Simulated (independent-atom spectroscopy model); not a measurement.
Simulated for a thin foil from relativistic binary-encounter-Bethe cross sections with tabulated yields, Coster-Kronig feeding and branching; no absorption or detector response. Only a fixed set of main lines is modelled (Kα, Kβ; from Sc Lℓ, Lη, Lα, Lβ1-4,6,15, Lγ1-3; from Gd Mα and Mβ, which are rough), and Siegbahn partners within 80 eV are merged at their weighted mean. Lines under 0.5 % are left out. Conditions: 300 keV beam, spectrum up to 10 keV.

Problem. Every element of the compound shows at least one peak. Which elements are present, and in what ratio?

```csv
energy (keV),relative intensity
1.204,4.5
1.245,1.7
1.379,100.0
1.419,42.8
1.490,5.9
1.902,3.1
1.996,0.91
2.166,81.3
2.257,29.2
2.312,0.52
2.329,6.6
2.367,2.0
2.462,0.72
2.664,1.0
3.286,12.8
3.487,5.0
3.559,1.3
3.714,1.4
3.922,0.56
```

In this model the signal per atom, relative to the largest, is 0.922 for the peak at 1.379, 1.00 for the peak at 2.166, 0.947 for the peak at 3.286.

Solution. Nb₆InSe₈. Assignments: 1.204 Se Lℓ, 1.245 Se Lη, 1.379 Se Lα1,2, 1.419 Se Lβ1, 1.490 Se Lβ3,4, 1.902 Nb Lℓ, 1.996 Nb Lη, 2.166 Nb Lα1,2, 2.257 Nb Lβ1, 2.312 Nb Lβ6, 2.329 Nb Lβ3,4, 2.367 Nb Lβ2,15, 2.462 Nb Lγ1, 2.664 Nb Lγ2,3, 3.286 In Lα1,2, 3.487 In Lβ1, 3.559 In Lβ3,4, 3.714 In Lβ2,15, 3.922 In Lγ1. Intensity over signal per atom gives Se 100.0/0.922 ≈ 110, Nb 81.3/1.00 ≈ 81, In 12.8/0.947 ≈ 14, in the ratio 8 : 6 : 1.
